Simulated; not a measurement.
Unnamed-code input:

Unnamed-code input:
```yaml
crystal:
  lattice:
    - [2.4448112973, 0.0, 0.0]
    - [-1.2224056486, 2.1172686909, 0.0]
    - [0.0, 0.0, 6.6710500565]
  atoms:
    - { symbol: C, position: [0.0, 0.0, 0.25] }
    - { symbol: C, position: [0.0, 0.0, 0.75] }
    - { symbol: C, position: [0.3333333333, 0.6666666667, 0.25] }
    - { symbol: C, position: [0.6666666667, 0.3333333333, 0.75] }
kpoints:
  mp_grid: { grid: [19, 19, 6] }
  band_path:
    path:
      - [[0.0, 0.0, 0.0], [0.5, 0.0, 0.0], [0.3333333333, 0.3333333333, 0.0], [0.0, 0.0, 0.0], [0.0, 0.0, 0.5], [0.5, 0.0, 0.5], [0.3333333333, 0.3333333333, 0.5], [0.0, 0.0, 0.5]]  # Γ-M-K-Γ-A-L-H-A
      - [[0.5, 0.0, 0.5], [0.5, 0.0, 0.0]]  # L-M
      - [[0.3333333333, 0.3333333333, 0.5], [0.3333333333, 0.3333333333, 0.0]]  # H-K
    npoints: 12
basis: { xc_grid: 2 }
hamiltonian:
  xc: lda
  pseudopotentials: { kind: paw }
scf:
  n_extra_bands: 8
  convergence: { dr2_threshold: 0.0000000001 }
  occupations: { method: gaussian, width: 0.05 }
checkpoint: { write: metal.run }
output:
  forces: true
  stress: true
  eigenvalues: true
  cutoff_correction: 700 eV
  dos:
    e_range: [-15.0, 12.0]
    de: 0.05
    nscf_kmesh: { grid: [29, 29, 10] }
    projected: { site_lists: { cell: [C] } }
```

Output (shortened):

```
Pseudopotentials: kind: paw
Pseudopotential: C, paw, valence charge 4
Functional definition: SPW92
Crystal: 4 atoms, lattice volume = 34.532 Å³
Basis set: ecut = 420 eV, 653 PW (Γ), exchange–correlation on 36×36×90 points (8 copies of the dense FFT grid, shifted against one another)
Bands: 16, of which v1, the nominal top of the filled ones, is band 8 counted from 1 (7 counted from 0)
Symmetry: 24 space group operations
Space group: P63/mmc (ITA 194), of the structure as read, at distance tolerance 3.3e-5 Å
k-points: 160 of 2166
PAW frozen core: C, regenerated for the run's functional, and the local potential with it
Initial wavefunctions: pseudopotential atomic-orbital guess
Eigensolver: davidson
Functional: x = slater, c = lda
SCF iter   1: F=—  HF=-971.934142 eV  |F-HF|=—  |Δ(HF+E_count)|=         —  Δρ=5.93e-3  dr2=4.25e-3  ethr=1.77e-3  ⟨swp⟩=4.7  Hψ=11831  notcnv=0  defer=144
all-band conjugate gradients solve this SCF's bands
preconditioner: auto → none
SCF iter   2: F=—  HF=-971.934214 eV  |F-HF|=—  |Δ(HF+E_count)|=   7.22e-5  Δρ=2.85e-3  dr2=1.00e-3  ethr=2.66e-5  ⟨swp⟩=2.3  Hψ=4720  notcnv=0  defer=270
SCF iter   3: F=—  HF=-971.934038 eV  |F-HF|=—  |Δ(HF+E_count)|=   1.76e-4  Δρ=1.61e-4  dr2=7.03e-6  ethr=6.28e-6  ⟨swp⟩=1.0  Hψ=2137  notcnv=0  defer=270
SCF iter   4: F=—  HF=-971.934033 eV  |F-HF|=—  |Δ(HF+E_count)|=   5.24e-6  Δρ=5.20e-5  dr2=6.22e-7  ethr=4.40e-8  ⟨swp⟩=2.1  Hψ=3286  notcnv=0  defer=270
SCF iter   5: F=—  HF=-971.934033 eV  |F-HF|=—  |Δ(HF+E_count)|=   2.78e-7  Δρ=1.37e-5  dr2=3.49e-8  ethr=3.89e-9  ⟨swp⟩=2.1  Hψ=3380  notcnv=0  defer=270
SCF iter   6: F=—  HF=-971.934033 eV  |F-HF|=—  |Δ(HF+E_count)|=   7.94e-9  Δρ=3.21e-6  dr2=1.91e-9  ethr=2.18e-10  ⟨swp⟩=2.5  Hψ=3422  notcnv=0  defer=270
SCF iter   7: F=-971.934033 eV  HF=-971.934033 eV  |F-HF|=2.27e-12  |Δ(HF+E_count)|=  2.73e-10  Δρ=1.75e-7  dr2=3.31e-12  ethr=1.00e-12  ⟨swp⟩=6.9  Hψ=12466  notcnv=0
SCF 1 converged in 7 iterations: F = -971.934033 eV  dr2 = 3.31e-12
NSCF: frozen V_eff on 111 k-points
NSCF: frozen V_eff on 510 k-points
SCF converged after 7 iterations
Free energy (F): -971.934033 eV
Harris-Foulkes:  -971.934033 eV  (|F-HF|=2.27e-12)
Internal energy: -971.934033 eV  (E = F + TS)
E sigma→0 (E₀):  -971.934033 eV
Estimated correction to a cutoff of 700 eV: -0.018353 eV
Fermi energy:    6.977850 eV
--- Per-component energies (eV) ---
  E_band       = -35.003830
  E_kinetic    = 366.153652
  E_local      = -614.923393  (includes V_loc(G=0)·N_el)
  E_nonlocal   = 114.297977
  E_hartree    = 183.806867
  E_xc         = -190.713362
  E_vxc        = -237.136745  (∫ρ·V_xc dr)
  E_paw        = -367.852686  (= ΣΔE_a)
  E_vpaw       = -31.009115  (= ΣTr[D̂ρ^β])
  E_aug_tail   = 0.000038  (compensation charges beyond the density's cutoff)
  E_ewald      = -462.954456
  E_core_change = 0.251330  (= ΣΔE_core)
  E_smearing   =  0.000000  (= −TS)
  E_closure    =  0.000000  (closes the sum)
  Σ components = -971.934033   (vs F -971.934033, Δ=0.00e0)
  [band-id]    e_kinetic+e_local+e_nonlocal+2·e_hartree+e_vxc+e_vpaw+e_augmentation_tail = -35.003852   (vs E_band -35.003830, Δ=-2.26e-5)
--- Forces (eV/Å), atoms counted from 1 ---
  atom   1  C      0.00000000     0.00000000     0.00000000
  atom   2  C      0.00000000     0.00000000     0.00000000
  atom   3  C      0.00000000     0.00000000     0.00000000
  atom   4  C      0.00000000     0.00000000     0.00000000
  max |Σ_I F_I| component: 1.11e-16 eV/Å
--- Stress (GPa, compression-positive) ---
        0.035702       0.000000       0.000000
        0.000000       0.035702       0.000000
        0.000000       0.000000      -0.040471
  P = ⅓ Tr σ = 0.0103 GPa (0.103 kbar)
  The stress holds the Pulay correction. Without it, at fixed plane waves, as pw.x and ABINIT print it: P = -0.7034 GPa
  The stress includes an estimate of the error left by incomplete SCF convergence (largest component 0.0001 GPa).
--- Band table (eV; the first three rows and the last of 160) ---
  k-point 0: bands = ["-12.6929", "-12.3612", "-1.8320", "0.2669", "3.9520", "3.9520", "3.9705", "3.9705", "10.8006", "15.4036", "15.4036", "15.4584", "15.4584", "17.1330", "18.4794", "18.6986"]
  k-point 1: bands = ["-12.6721", "-12.3850", "-1.7139", "0.0927", "3.9533", "3.9533", "3.9692", "3.9692", "11.1514", "15.4073", "15.4073", "15.4535", "15.4535", "16.4952", "18.4915", "18.6817"]
  k-point 2: bands = ["-12.6144", "-12.4489", "-1.3800", "-0.3496", "3.9569", "3.9569", "3.9659", "3.9659", "12.1165", "15.0741", "15.4172", "15.4172", "15.4446", "15.4446", "18.5273", "18.6375"]
  k-point 159: bands = ["-5.9517", "-5.9517", "-5.1207", "-5.1207", "-3.6598", "-3.6598", "6.4081", "6.4081", "7.4589", "7.4589", "16.8570", "16.8570", "20.6031", "20.6031", "21.1864", "21.1864"]
  band table: 16 of 16 bands, residual norms ≤ 1.0e-3 eV
```

Cost: around 16 core-seconds (rough) on shared cores.

Space group P6_3/mmc (graphite). The cell was relaxed with LDA under the symmetry of its start. A crystal of weakly bound layers computed without a dispersion correction: the cell and the soft elastic constants depend strongly on that.

Potentials: the later of the program's two PAW sets.

The unnamed code is a plane-wave DFT program.
